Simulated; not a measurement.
# CaMg$_{3}$: distorted cells

Computed with an electronic-structure code, DFT PBE, scalar-relativistic, plane waves, PAW.

Plane waves to 420 eV, a k mesh through Γ of 8×8×8 on the computed 4-atom cell and Gaussian smearing (0.10 eV); no spin polarisation.

Reference cell:

```
CELL_PARAMETERS angstrom
4.75395 0.00000 0.00000
0.00000 4.75395 0.00000
0.00000 0.00000 4.75395
ATOMIC_POSITIONS crystal
Ca 0.00000 0.00000 0.00000
Mg 0.50000 0.50000 0.00000
Mg 0.50000 0.00000 0.50000
Mg 0.00000 0.50000 0.50000
```

Each variant moves atoms of this cell by the vectors given, if any (Å), and then applies a symmetric strain (tensor components, Cartesian axes). The reference cell isn't relaxed at this level. Energies are per atom at zero smearing, counted from the lowest variant. Pressure is positive in compression.

1. no strain; moves: Ca1 (0.087, 0.011, -0.020)
2. strain (xx yy zz yz xz xy, %) -4.25 -3.97 -2.47 1.26 0.74 2.00; moves: Ca1 (-0.098, -0.020, -0.088); Mg2 (-0.108, 0.054, 0.019); Mg3 (0.130, -0.141, 0.051); Mg4 (0.077, 0.107, 0.018)
3. no strain; moves: Mg3 (0.052, 0.049, -0.055)

Question: Order the variants by energy, lowest first.

Answer: 3 (0.0 meV/atom), 1 (1.6 meV/atom), 2 (87.4 meV/atom).

Question: Order them by pressure, highest first.

Answer: 2 (5.10 GPa), 1 (0.34 GPa), 3 (0.33 GPa).

Timing: 3 timed runs behind this (PBE single point; inputs of 4 atoms) needed 37 to 53 s of wall time each, on one thread (processor not recorded). The program was a development build.
